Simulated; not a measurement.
hypothetical MoTe$_{2}$ (fluorite type, space group Fm-3m)

```cif
data_Mo4Te8
_chemical_formula_sum 'Mo4 Te8'
_space_group_name_H-M_alt 'Fm-3m'
_space_group_IT_number 225
_space_group_name_Hall '-F 4 2 3'
_cell_length_a 6.63937
_cell_length_b 6.63937
_cell_length_c 6.63937
_cell_angle_alpha 90.000
_cell_angle_beta 90.000
_cell_angle_gamma 90.000
loop_
_atom_site_label
_atom_site_type_symbol
_atom_site_symmetry_multiplicity
_atom_site_Wyckoff_symbol
_atom_site_fract_x
_atom_site_fract_y
_atom_site_fract_z
_atom_site_occupancy
Mo1 Mo 4 a 0.00000 0.00000 0.00000 1
Te1 Te 8 c 0.25000 0.25000 0.25000 1
```
(The calculation used a cell of 3 atoms; values per cell refer to that cell.)

Equation-of-state scan: isotropic scaling of the cell above, V₀ being its volume. Symmetry pins the atoms to their sites.

Method: r2SCAN (plane waves to 500 eV, PAW, scalar-relativistic). k mesh 13×13×13 (Γ-centred), Fermi-Dirac smearing 0.05 eV. E stands for the smeared free energy. Compression counts positive. On this mesh the relaxed cell isn't quite at rest: it carries a pressure of -0.1 GPa (compression positive) at the zero of the scan. MoTe2 is run without spin polarisation. MoTe2 was placed on the fluorite prototype; in this space group it isn't among the measured cells at hand, so it is a hypothetical phase, unless it forms under other conditions. MoTe2 was relaxed with its symmetry unable to fall. Spin-orbit coupling is left out, though Te is heavy. ΔE is measured from the relaxed starting cell.

The scan covers V/V₀ from 0.940 to 1.060 in 13 points.

Question: What is the fitted pressure derivative B₀′?

Answer: 4.9.

Question: What bulk modulus B₀ follows from a third-order Birch-Murnaghan fit?

Answer: 91.6 GPa.

(Under strain, the slope of the energy per volume gives the stress and its curvature an elastic modulus.)
